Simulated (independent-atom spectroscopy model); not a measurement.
## B₁₃C₂: calculated X-ray and electron spectroscopy data

Density 2.454 g/cm³ (from a DFT-relaxed cell); formula mass 165 g/mol; mass fractions B 85.4 %, C 14.6 %.

**X-ray optical constants.** Computed refractive index n = 1 − δ + iβ (Henke tables, independent atoms, no near-edge structure). The attenuation length counts photoabsorption alone, and no critical angle is given where β exceeds 0.3 δ.

```
hν (eV)          δ          β  attenuation length (μm)  critical angle (°)
    579  1.514e-03  2.612e-04                    0.652                3.15
 1486.7  2.226e-04  7.030e-06                     9.44                1.21
 2293.2  9.227e-05  1.245e-06                     34.5               0.778
   2360  8.705e-05  1.109e-06                     37.7               0.756
 4510.8  2.357e-05  7.813e-08                      280               0.393
 6930.3  9.955e-06  1.298e-08                     1100               0.256
 9251.7  5.579e-06  3.812e-09                     2800               0.191
12398.4  3.104e-06  1.082e-09                     7360               0.143
  13500  2.618e-06  7.473e-10                     9780               0.131
  27500  6.304e-07  3.341e-11                   107000              0.0643
```

The total electron density is 0.692 per Å³.

**Photoelectron survey.** Simulated without chemical shifts from Dirac-Slater cross sections, dipole angular factors and TPP-2M paths; analyser transmission is flat. The TPP-2M gap parameter is set to 0, which shortens the paths if the solid is an insulator. Listed are full shells bound by more than 14 eV, with kinetic energy above 150 eV and area above 1 % of the strongest (a doublet is listed only if both partners pass the cuts on binding and kinetic energy, and then whole if its stronger partner passes 1 %); Auger lines and the 2s levels of N, O and F are left out, and shallow levels are bands in real solids.

Conditions: photon energy 1253.6 eV, 54.7° between source and analyser.

```csv
binding energy (eV),assignment,relative intensity
18.0,C 2s,1.6
188.0,B 1s,100.0
284.2,C 1s,29.1
```

**Electron mean free paths.** Computed with TPP-2M (inelastic) and free-atom Dirac partial waves (elastic, transport); the effective attenuation length for overlayers is L = λ(1 − 0.738 ω) with albedo ω = λ/(λ + λ_tr). The TPP-2M gap parameter is set to 0, which shortens the paths if the solid is an insulator. Both formulas are extrapolated above 2 keV.

TPP-2M valence count per formula unit: 47; free-electron plasmon energy 24.1 eV.

| energy (eV) | inelastic λ (nm) | elastic (nm) | transport (nm) | albedo | attenuation length (nm) |
| --- | --- | --- | --- | --- | --- |
| 100 | 0.633 | 0.241 | 0.683 | 0.481 | 0.409 |
| 1200 | 2.87 | 1.71 | 34.2 | 0.078 | 2.71 |
| 1400 | 3.24 | 1.98 | 44.7 | 0.068 | 3.08 |
| 2170 | 4.61 | 2.99 | 97.0 | 0.045 | 4.45 |
| 3000 | 6.01 | 4.07 | 173 | 0.034 | 5.86 |
| 5000 | 9.19 | 6.66 | 433 | 0.021 | 9.05 |
| 8740 | 14.8 | 11.4 | 1190 | 0.012 | 14.6 |
| 10000 | 16.6 | 13.0 | 1520 | 0.011 | 16.4 |

**Photon attenuation.** Calculated by the mixture rule from the Elam, Ravel and Sieber tables (narrow beam).

| hν (keV) | μ/ρ (cm²/g) | half-value layer (mm) | photo (%) | coherent (%) | incoherent (%) |
| --- | --- | --- | --- | --- | --- |
| 3.03 | 51.47 | 0.0549 | 99.0 | 0.9 | 0.1 |
| 30 | 0.2136 | 13.2 | 14.5 | 12.0 | 73.4 |
| 40 | 0.1835 | 15.4 | 6.5 | 8.5 | 85.1 |
| 80 | 0.1493 | 18.9 | 0.8 | 2.9 | 96.4 |
| 83.6 | 0.1476 | 19.1 | 0.7 | 2.7 | 96.7 |
| 100 | 0.1409 | 20.0 | 0.4 | 2.0 | 97.6 |
| 150 | 0.1259 | 22.4 | 0.1 | 1.0 | 98.9 |
| 356 | 0.09357 | 30.2 | 0.0 | 0.2 | 99.7 |
| 417 | 0.08792 | 32.1 | 0.0 | 0.2 | 99.8 |
| 511 | 0.08087 | 34.9 | 0.0 | 0.1 | 99.9 |
